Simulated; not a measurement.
**K$_{2}$PdC$_{2}$: what changed settings do**

All trials start from this input:

```yaml
crystal:
  lattice:
    - [5.1181840614, 0.0, 0.0]
    - [-2.5590920307, 4.4324774185, 0.0]
    - [0.0, 0.0, 5.25813718]
  atoms:
    - { symbol: K, position: [0.66666667, 0.33333333, 0.72019821] }
    - { symbol: K, position: [0.33333333, 0.66666667, 0.27980179] }
    - { symbol: Pd, position: [0.0, 0.0, 0.0] }
    - { symbol: C, position: [0.0, 0.0, 0.62019678] }
    - { symbol: C, position: [0.0, 0.0, 0.37980322] }
basis:
  ecutwfc: 420
kpoints:
  mp_grid: { grid: [3, 3, 4] }
hamiltonian:
  xc: pbe
scf:
  occupations: { method: gaussian, width: 0.1 }
output:
  forces: true
  stress: true
  eigenvalues: true
```

Command:

```bash
dft run input.yaml --threads 1 --pin off --max-ram 1331MiB --backend cpu --events-out ev --progress --plain --runs-dir out
```

The run converges in 6 SCF iterations on 10 irreducible k-points: pressure 1.18 GPa, largest force 0.205 eV/Å, gap on the sampled k-points 1.74 eV.

These settings were drawn at random to show what each does; none of the numbers is a converged property of the crystal. Each trial's input is given as a difference from the reference's; energies are extrapolated to zero smearing where there is one, and pressure is positive in compression.

Trial 1:

```diff
 crystal:
   atoms:
-    - { symbol: Pd, position: [0.0, 0.0, 0.0] }
+    - { symbol: Pd, position: [0.0, 0.0] }
 scf:
+  n_extra_bands: 1
+  max_iter: 56
```

What happens?

The program refuses the input:

```text
Error: YAML parse error: error: line 9 column 21: invalid length 2, expected an array of length 3
```

Next try, with these keys changed back:

```diff
 crystal:
   atoms:
-    - { symbol: Pd, position: [0.0, 0.0] }
+    - { symbol: Pd, position: [0.0, 0.0, 0.0] }
```

The run converges in 6 SCF iterations on 10 irreducible k-points: the reference's energy to 0.01 meV per atom, pressure 1.18 GPa, largest force 0.205 eV/Å, gap on the sampled k-points 1.74 eV.

Trial 2:

```diff
 basis:
-  ecutwfc: 420
+  ecutwfc: "22 Ry"
 hamiltonian:
-  xc: pbe
+  xc: rpbe
+  pseudopotentials: { kind: nc }
 scf:
-  occupations: { method: gaussian, width: 0.1 }
+  occupations: { method: cold, width: 0.11 }
+  eigensolver: { mixed_precision: false }
+  max_iter: 65
```

What does the program give?

The run converges in 12 SCF iterations on 10 irreducible k-points: pressure 4.62 GPa (unreliable at so low a cutoff), largest force 6.367 eV/Å (unreliable too), gap on the sampled k-points 1.43 eV. It warns that the cutoff lies under the recommended one, 1116 eV for these potentials. 

Trial 3 (origin moved):

```diff
 crystal:
   atoms:
-    - { symbol: K, position: [0.66666667, 0.33333333, 0.72019821] }
-    - { symbol: K, position: [0.33333333, 0.66666667, 0.27980179] }
-    - { symbol: Pd, position: [0.0, 0.0, 0.0] }
-    - { symbol: C, position: [0.0, 0.0, 0.62019678] }
-    - { symbol: C, position: [0.0, 0.0, 0.37980322] }
+    - { symbol: K, position: [0.6786666667, 0.6163333333, 1.70619821] }
+    - { symbol: K, position: [0.3453333333, 0.9496666667, 1.26580179] }
+    - { symbol: Pd, position: [0.012, 0.283, 0.986] }
+    - { symbol: C, position: [0.012, 0.283, 1.60619678] }
+    - { symbol: C, position: [0.012, 0.283, 1.36580322] }
-basis:
-  ecutwfc: 420
+basis: {}
 hamiltonian:
-  xc: pbe
+  xc: pbesol
 scf:
-  occupations: { method: gaussian, width: 0.1 }
+  occupations: { method: fermi_dirac }
```

What happens?

The run converges in 7 SCF iterations on 10 irreducible k-points: pressure -0.56 GPa, largest force 0.513 eV/Å, gap on the sampled k-points 1.70 eV.

Trial 4:

```diff
 kpoints:
-  mp_grid: { grid: [3, 3, 4] }
+  mp_grid: { grid: [3, 3, 1] }
+accuracy: high
```

What does the program give?

The run converges in 12 SCF iterations on 3 irreducible k-points: energy 498 meV per atom below the reference, pressure -1.74 GPa, largest force 4.217 eV/Å, gap on the sampled k-points 3.42 eV.

Trial 5:

```diff
 crystal:
   atoms:
-    - { symbol: Pd, position: [0.0, 0.0, 0.0] }
+    - { symbol: Pd, position: [0.0, 0.0, 0.0], spin: 5.0 }
 basis:
-  ecutwfc: 420
+  ecutwfc: "15 Ha"
+  ecutrho_ratio: 2
+  precision: f64
 kpoints:
-  mp_grid: { grid: [3, 3, 4] }
+  mp_grid: { kspacing: 1.2 }
 scf:
-  occupations: { method: gaussian, width: 0.1 }
+  occupations: { method: fixed }
+  lower_state_search: "off"
+  max_iter: 72
 output:
+  populations: true
+magnetization:
+  spin_polarized: true
+  magnetic_field: [0, 0, 10]
```

What does the program give?

The program refuses the input:

```text
Error: inconsistent input (magnetization.magnetic_field, magnetization.spin_polarized): is a list, and a spin_polarized run has one axis for its moments and the field — type the one component along it in T, or set noncollinear: true in place of spin_polarized: true
```

Next try, with these keys changed back:

```diff
 crystal:
   atoms:
-    - { symbol: Pd, position: [0.0, 0.0, 0.0], spin: 5.0 }
+    - { symbol: Pd, position: [0.0, 0.0, 0.0] }
 scf:
-  lower_state_search: "off"
 output:
-  populations: true
-magnetization:
-  spin_polarized: true
-  magnetic_field: [0, 0, 10]
```

The run converges in 7 SCF iterations on 2 irreducible k-points: energy 491 meV per atom below the reference, pressure -1.62 GPa, largest force 4.343 eV/Å, gap on the sampled k-points 3.15 eV. It warns that the cutoff lies under the recommended one, 420 eV for these potentials.

Trial 6:

```diff
 basis:
-  ecutwfc: 420
+  ecutwfc: 650
```

How does this run end?

The run converges in 7 SCF iterations on 10 irreducible k-points: energy 1.97 meV per atom below the reference, pressure 1.17 GPa, largest force 0.201 eV/Å, gap on the sampled k-points 1.74 eV.

Wall-clock times with 5 atoms in the input, where recorded: RPBE single point, 3.5 s; PBE single point (5 runs), 1.8 to 6.2 s each; PBEsol single point, 4.3 s. They ran on one thread (processor not recorded). The times give a sense of scale, and aren't a controlled comparison. The program was a development build.
